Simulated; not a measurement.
A run. Input:

Input:
```yaml
crystal:
  lattice:
    - [4.1968773391, 0.0, 0.0]
    - [0.0, 4.1968773391, 0.0]
    - [0.0, 0.0, 4.1968773391]
  atoms:
    - { symbol: Sc, position: [0.0, 0.0, 0.0] }
    - { symbol: Ti, position: [0.0, 0.5, 0.5] }
    - { symbol: Ti, position: [0.5, 0.0, 0.5] }
    - { symbol: Ti, position: [0.5, 0.5, 0.0] }
    - { symbol: N, position: [0.5, 0.5, 0.5] }
kpoints:
  mp_grid: { grid: [20, 20, 20] }
hamiltonian:
  xc: pbesol
  pseudopotentials: { paw: { folder: ./paw }, kind: paw }
scf:
  occupations: { method: fermi_dirac, width: 0.1 }
elastic: { mode: relaxed_ion, stencil: two_point, amplitude: 0.005, f_tol: 0.0005 }
```

Output (shortened):

```
Pseudopotential: Sc, paw, valence charge 11
Pseudopotential: Ti, paw, valence charge 12
Pseudopotential: N, paw, valence charge 5
Functional definition: PBEsol
Crystal: 5 atoms, lattice volume = 73.923 Å³
Basis set: ecut = 420 eV, 1419 PW (Γ), exchange–correlation on 60×60×60 points (8 copies of the dense FFT grid, shifted against one another)
Bands: 32, of which v1, the nominal top of the filled ones, is band 26 counted from 1 (25 counted from 0)
Symmetry: 48 space group operations
Space group: Pm-3m (ITA 221), of the structure as read, at distance tolerance 4.2e-5 Å
k-points: 286 of 8000
SCF 1 converged in 13 iterations: F = -9915.366391 eV  dr2 = 7.65e-15
Crystal: 5 atoms, lattice volume = 73.553 Å³
Basis set: ecut = 420 eV, 1401 PW (Γ), exchange–correlation on 60×60×60 points (8 copies of the dense FFT grid, shifted against one another)
Symmetry: 16 space group operations
k-points: 726 of 8000
SCF 2 converged in 10 iterations: F = -9915.364713 eV  dr2 = 1.31e-14
Crystal: 5 atoms, lattice volume = 74.292 Å³
SCF 3 converged in 8 iterations: F = -9915.365575 eV  dr2 = 5.46e-15
Crystal: 5 atoms, lattice volume = 73.922 Å³
Symmetry: 8 space group operations
k-points: 1221 of 8000
SCF 4 converged in 9 iterations: F = -9915.365926 eV  dr2 = 3.64e-14
Crystal: 5 atoms, lattice volume = 73.922 Å³
SCF 5 converged in 7 iterations: F = -9915.365926 eV  dr2 = 8.15e-14
SCF converged after 13 iterations
Free energy (F): -9915.366391 eV
Harris-Foulkes:  -9915.366391 eV  (|F-HF|=1.82e-12)
Internal energy: -9915.184782 eV  (E = F + TS)
E sigma→0 (E₀):  -9915.275586 eV
Entropy (-TS):   -0.181609 eV (-36.322 meV/atom)
Fermi energy:    13.334387 eV
--- Per-component energies (eV) ---
  E_band       = -564.471749
  E_kinetic    = 1182.609375
  E_local      = -3520.812890  (includes V_loc(G=0)·N_el)
  E_nonlocal   = 365.175445
  E_hartree    = 1369.417885
  E_xc         = -491.540231
  E_vxc        = -617.521604  (∫ρ·V_xc dr)
  E_paw        = -4141.768642  (= ΣΔE_a)
  E_vpaw       = -712.758444  (= ΣTr[D̂ρ^β])
  E_aug_tail   = 0.000598  (compensation charges beyond the density's cutoff)
  E_ewald      = -4678.841600
  E_core_change = 0.575278  (= ΣΔE_core)
  E_smearing   = -0.181609  (= −TS)
  E_closure    = 0.000000  (closes the sum)
  Σ components = -9915.366391   (vs F -9915.366391, Δ=0.00e0)
--- Forces (eV/Å), atoms counted from 1 ---
  atom   1  Sc     0.00000000     0.00000000     0.00000000
  atom   2  Ti     0.00000000     0.00000000     0.00000000
  atom   3  Ti     0.00000000     0.00000000     0.00000000
  atom   4  Ti     0.00000000     0.00000000     0.00000000
  atom   5  N      0.00000000     0.00000000     0.00000000
  max |Σ_I F_I| component: 0.0 eV/Å
--- Stress (GPa, compression-positive) ---
        0.178963       0.000000       0.000000
        0.000000       0.178963       0.000000
        0.000000       0.000000       0.178963
  P = ⅓ Tr σ = 0.1790 GPa (1.790 kbar)
--- Band table (eV; the first three rows and the last of 286) ---
  k-point 0: bands = ["-43.0189", "-42.9115", "-42.9115", "-35.0036", "-19.5830", "-19.5830", "-19.5830", "-19.3246", "-19.3246", "-19.3246", "-19.1700", "-19.1700", "-19.1700", "-13.7720", "-13.7720", "-13.7720", "-2.0281", "8.4855", "10.1622", "10.1622", …
  k-point 1: bands = ["-43.0183", "-42.9121", "-42.9115", "-35.0036", "-19.5814", "-19.5814", "-19.5808", "-19.3250", "-19.3250", "-19.3247", "-19.1729", "-19.1710", "-19.1710", "-13.7729", "-13.7722", "-13.7722", "-2.0161", "8.5007", "10.1040", "10.1397", …
  k-point 2: bands = ["-43.0165", "-42.9138", "-42.9115", "-35.0036", "-19.5769", "-19.5769", "-19.5742", "-19.3264", "-19.3264", "-19.3253", "-19.1816", "-19.1741", "-19.1741", "-13.7754", "-13.7728", "-13.7728", "-1.9808", "8.5409", "9.9522", "10.0786", …
  k-point 285: bands = ["-42.9463", "-42.9463", "-42.9463", "-35.0025", "-19.8294", "-19.5445", "-19.5445", "-19.5445", "-19.1968", "-19.1968", "-19.1968", "-19.1422", "-19.1422", "-13.7802", "-13.7802", "-13.7802", "-0.3967", "7.3360", "7.3360", "7.3360", …
--- Elastic constants: 2 strain directions × 2 members + reference (group order 48) ---
  dense FFT box of the reference and of every strained cell: 30×30×30
  strains applied: 11, 23; error gains: componentwise 1.00 (the most a stress slope's error grows in a printed constant), spectral 1.73 (1 for all six strains …
  C = ∂σ_k/∂η_j (tension-positive GPa; Voigt order 11 22 33 23 13 12):
       215.816    110.808    110.808      0.000      0.000      0.000
       110.808    215.816    110.808      0.000      0.000      0.000
       110.808    110.808    215.816      0.000      0.000      0.000
         0.000      0.000      0.000     80.086      0.000      0.000
         0.000      0.000      0.000      0.000     80.086      0.000
         0.000      0.000      0.000      0.000      0.000     80.086
  reference stress σ⁰ (GPa):     -0.179     -0.179     -0.179      0.000      0.000      0.000
  moduli (Voigt/Reuss/Hill, GPa): K = 145.81/145.81/145.81   G = 69.05/66.18/67.62   E = 175.69   ν = 0.299
  mechanically stable: yes (min eigenvalue of sym C = 80.09 GPa)
  strain η (Voigt 11):  stress-route row diagonal C_11 = 215.82 GPa, energy-path curvature d²(F+E_count+ΔE)/dδ²/Ω₀ = 215.77 GPa
         δ    σ_11 (GPa)             F (eV)   n_scf  n_hpsi   n_pw
    -5.000e-3      -1.2830       -9915.3647128      10  456430   1472   relax 0 steps, max|allowed force component| 0.0 eV/Å
     5.000e-3       0.8752       -9915.3655750       8  392476   1472   relax 0 steps, max|allowed force component| 0.0 eV/Å
  strain η (Voigt 23):  stress-route row diagonal C_44 = 80.09 GPa, energy-path curvature d²(F+E_count+ΔE)/dδ²/Ω₀ = 80.18 GPa
         δ    σ_23 (GPa)             F (eV)   n_scf  n_hpsi   n_pw
    -5.000e-3      -0.4004       -9915.3659263       9  758928   1472   relax 0 steps, max|allowed force component| 0.0 eV/Å
     5.000e-3       0.4004       -9915.3659263       7  636154   1472   relax 0 steps, max|allowed force component| 0.0 eV/Å
```

Cost: around 7 core-minutes (rough) on shared cores.

The start of the workflow was typed in or built on a structure type; neither database checked (COD, Materials Project) lists it. Its standing as an ambient phase is unchecked. The PBEsol relaxation kept the symmetry of its start; whether a distortion lowers the energy is not shown. No spin polarisation was allowed. As this level gives no gap, shear constants depend on the k-mesh and smearing (Fermi–Dirac, 0.1 eV here).

Potentials: the earlier of the program's two PAW sets. The files were generated under PBE; for other functionals the program regenerates the frozen cores, and for LDA and PBEsol the local potential too.

The program is a plane-wave DFT code.
